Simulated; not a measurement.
Method: r2SCAN, no spin polarisation; PAW, plane waves to 500 eV, 7×7×7 Γ-centred mesh, fermi-dirac occupations (width 0.1 eV), atoms fixed.

Computed maps in the lattice plane spanned by b (left to right, 4.64 Å, 14 points from zero) and c (bottom to top, 4.64 Å, 14 points from zero), 90° apart, at height 0.842 along a. The fields are smooth PAW ones with compensation charges, not the true ones near nuclei.

Valence density. Digits on a logarithmic scale: 0 up to 0.03 e/Å³, each further digit a factor of 1.6, 9 from 1.3 e/Å³ up:
```
66556665566545
66556666666314
65556665666435
55555555566666
54455555566665
44455555677655
55555567999755
55566669999965
56666679999965
66666669999865
56666556998655
56665555666555
55555545556666
65555555556666
```

ELF. Ten even steps from '0' (0.12) to '9' (0.87):
```
76410001576213
67410001574261
55310001574111
43222123467533
31123443346775
21134431002454
32345410243123
55566401685203
77766414897204
78776402675105
66765410121024
44444320001244
54332112346666
65421001477656
```

Task: The cell is FeSi. Which atoms lie within 0.2 Å of this plane, and where (fractions of b and c)?

Result: Si at (0.84, 0.84), Fe at (0.64, 0.36). The whole cell:
```
CELL_PARAMETERS angstrom
4.63621 0.00000 0.00000
0.00000 4.63621 0.00000
0.00000 0.00000 4.63621
ATOMIC_POSITIONS crystal
Si 0.84200 0.84200 0.84200
Si 0.65800 0.15800 0.34200
Si 0.34200 0.65800 0.15800
Si 0.15800 0.34200 0.65800
Fe 0.13500 0.13500 0.13500
Fe 0.36500 0.86500 0.63500
Fe 0.63500 0.36500 0.86500
Fe 0.86500 0.63500 0.36500
```

Origin: a known structure type with other elements, at an estimated volume, so it need not be a known compound. Caveats: no spin polarisation, so a magnetic state may lie lower; atoms or cell far from equilibrium.

Time and hardware: the run behind this (8 atoms in its input) took 96 s of wall time on one thread (processor not recorded). The program was a development build.
